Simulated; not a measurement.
**Li₁₁TiAs₅: Electric field gradients**

The cell is a Materials Project structure (computed, not necessarily an observed phase), atoms as given.

```
CELL_PARAMETERS angstrom
7.11203 -2.12420 0.00000
7.11203 2.12420 0.00000
-4.94958 0.00000 9.37527
ATOMIC_POSITIONS crystal
Li 0.80164 0.80164 0.92291
Li 0.39822 0.39822 0.84792
Li 0.39230 0.39230 0.34853
Li 0.39616 0.39616 0.09720
Li 0.01035 0.01035 0.25609
Li 0.98008 0.98008 0.74015
Li 0.58327 0.58327 0.64067
Li 0.61674 0.61674 0.16906
Li 0.60634 0.60634 0.91882
Li 0.20368 0.20368 0.07785
Li 0.80506 0.80506 0.43498
Ti 0.20333 0.20333 0.55850
As 0.00488 0.00488 0.00300
As 0.61177 0.61177 0.41929
As 0.19141 0.19141 0.78485
As 0.80919 0.80919 0.18334
As 0.38559 0.38559 0.59684
```

Atom numbers follow the list; atoms alike are taken as one site, whose name carries the number of the first.

Method: Kohn–Sham DFT, r2SCAN, plane waves and PAW, scalar-relativistic, 500 eV cutoff, Γ-centred 7×7×3 k-points, Fermi–Dirac smearing 0.02 eV.

V_zz is the principal component of the electric field gradient with the largest magnitude, η = (V_xx − V_yy)/V_zz and C_Q = eQV_zz/h. Directions are in the Cartesian axes of the cell vectors above, for the atom listed; none is given where the gradient is under 0.02 or η is above 0.95.

(1) Which values are expected at the nuclei?

Answers

(1) 

| site | first atom | first shell | V_zz (10²¹ V/m²) | η | direction of V_zz (x, y, z) |
| --- | --- | --- | --- | --- | --- |
| Li1 | 1 | 4 As at 2.61–2.71 Å; also 5 Li at 2.72–2.84 Å | 0.062 | 0.95 | 0.00 1.00 0.00 |
| Li2 | 2 | 4 As at 2.58–2.70 Å; also 6 Li at 2.66–2.90 Å | 0.095 | 0.14 | 0.93 0.00 -0.37 |
| Li3 | 3 | 4 As at 2.65–2.85 Å, 1 Li at 2.69 Å; also 4 Li at 2.82–3.02 Å | 0.10 | 0.50 | 1.00 0.00 -0.02 |
| Li4 | 4 | 8 Li at 2.65–2.86 Å, 6 As at 2.82–3.36 Å | 0.19 | 0.20 | 0.41 0.00 0.91 |
| Li5 | 5 | 4 As at 2.59–2.69 Å; also 4 Li at 2.73–2.99 Å | 0.12 | 0.69 | 0.00 1.00 0.00 |
| Li6 | 6 | 4 As at 2.59–2.82 Å; also 7 Li at 2.85–3.04 Å | -0.077 | 0.68 | -0.13 0.00 0.99 |
| Li7 | 7 | 4 As at 2.56–2.65 Å; also 1 Li at 2.81 Å | 0.035 | 0.38 | -0.13 0.00 0.99 |
| Li8 | 8 | 4 Li at 2.59–2.84 Å, 4 As at 2.67–2.74 Å; also 3 Li at 2.86–2.99 Å | 0.071 | 0.47 | -0.37 0.00 0.93 |
| Li9 | 9 | 6 Li at 2.59–2.81 Å, 5 As at 2.93–3.10 Å; also 2 Li at 2.85 Å, 1 As at 3.39 Å | 0.054 | 0.36 | -0.04 0.00 1.00 |
| Li10 | 10 | 4 As at 2.54–3.03 Å; also 8 Li at 2.65–3.36 Å | 0.18 | 0.11 | -0.44 0.00 0.90 |
| Li11 | 11 | 4 As at 2.63–2.70 Å; also 3 Li at 2.82–2.84 Å | -0.082 | 0.94 | -0.45 0.00 0.89 |
| Ti | 12 | 4 As at 2.43–2.57 Å | -2.84 | 0.13 | 0.94 0.00 -0.35 |
| As13 | 13 | 12 Li at 2.56–3.06 Å | -3.90 | 0.29 | 0.71 0.00 0.70 |
| As14 | 14 | 6 Li at 2.56–2.85 Å, 2 Ti at 2.57 Å | -2.63 | 0.52 | 0.00 1.00 0.00 |
| As15 | 15 | 1 Ti at 2.48 Å, 6 Li at 2.64–2.82 Å; also 4 Li at 3.03–3.23 Å | -3.72 | 0.75 | -0.33 0.00 0.94 |
| As16 | 16 | 11 Li at 2.54–2.94 Å | 3.18 | 0.59 | 0.01 0.00 1.00 |
| As17 | 17 | 1 Ti at 2.43 Å, 7 Li at 2.58–2.68 Å | -4.10 | 0.71 | 1.00 0.00 0.09 |

At As15 and As17 V_zz points along its shortest bond, to Ti (within 12°) in each case.

With these PAW files V_zz is typically within 2 to 3 % of all-electron values, but misses above 10 % occur on Li. With a gap of 0.5 eV on this mesh, small gradients can still move by 0.1 × 10²¹ V/m² or more as the k-mesh gets denser. Where η is near 1 the sign of V_zz means little.

Hardware: 1 thread of Arm Neoverse V1 (aarch64; 8 cores open to the job, memory cap 2.5 GiB, no GPU), a shared host with a load of 0.4 a core. Wall time 5.7 min, CPU time 5.7 min, peak memory 2 GiB.
